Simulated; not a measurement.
Total density of states per atom from plane-wave PAW PBE, in 0.25 eV bins, energy from the Fermi level:

| E (eV) | states/eV/atom |
|---|---|
| -7.85 | 0.10 |
| -7.60 | 0.39 |
| -7.35 | 0.21 |
| -7.10 | 0.18 |
| -6.85 | 0.35 |
| -6.60 | 0.21 |
| -6.35 | 0.06 |
| -6.10 | 0.06 |
| -5.85 | 0.06 |
| -5.60 | 0.06 |
| -5.35 | 0.08 |
| -5.10 | 0.28 |
| -4.85 | 0.63 |
| -4.60 | 0.23 |
| -4.35 | 0.53 |
| -4.10 | 0.30 |
| -3.85 | 0.41 |
| -3.60 | 0.70 |
| -3.35 | 0.70 |
| -3.10 | 0.54 |
| -2.85 | 0.54 |
| -2.60 | 0.81 |
| -2.35 | 0.73 |
| -2.10 | 0.94 |
| -1.85 | 0.81 |
| -1.60 | 1.05 |
| -1.35 | 0.78 |
| -1.10 | 0.75 |
| -0.85 | 0.49 |
| -0.60 | 0.68 |
| -0.35 | 0.19 |
| -0.10 | 0.06 |
| 0.15 | 0.31 |
| 0.40 | 0.33 |
| 0.65 | 0.20 |
| 0.90 | 0.29 |
| 1.15 | 0.31 |
| 1.40 | 0.45 |
| 1.65 | 0.68 |
| 1.90 | 0.85 |
| 2.15 | 0.88 |
| 2.40 | 0.69 |
| 2.65 | 0.88 |
| 2.90 | 0.65 |
| 3.15 | 0.72 |
| 3.40 | 0.52 |
| 3.65 | 0.34 |
| 3.90 | 0.34 |
| 4.15 | 0.35 |
| 4.40 | 0.91 |
| 4.65 | 0.84 |

Which of these materials gives this?
(A) ZrAs4Ge2, MA2Z4 (octahedral core, outer Z over the far inner Z)-type layer
(B) VGe2P4, MA2Z4 (prismatic core, outer Z over the empty site)-type layer
(C) TaGe2P4, MA2Z4 (prismatic core, outer Z over the empty site)-type layer
(D) HfP4Si2, MA2Z4 (octahedral core, outer Z over the far inner Z)-type layer

B, VGe2P4, MA2Z4 (prismatic core, outer Z over the empty site)-type layer

Space group P-6m2 (MA2Z4 (prismatic core, outer Z over the empty site)-type). The layer was typed in or built on a layer type; whether it exists free-standing was not checked. The PBE relaxation kept the symmetry of its start; its stability against distortions is not shown here. Magnetic state: ferromagnetic, chosen from 2 collinear starts compared on coarse meshes (ties went to the first, and starts can fall back to one state), not a proven ground state. Scalar-relativistic: spin–orbit coupling is off unless named, which matters more the heavier the elements.

Potentials: the later of the program's two PAW sets.
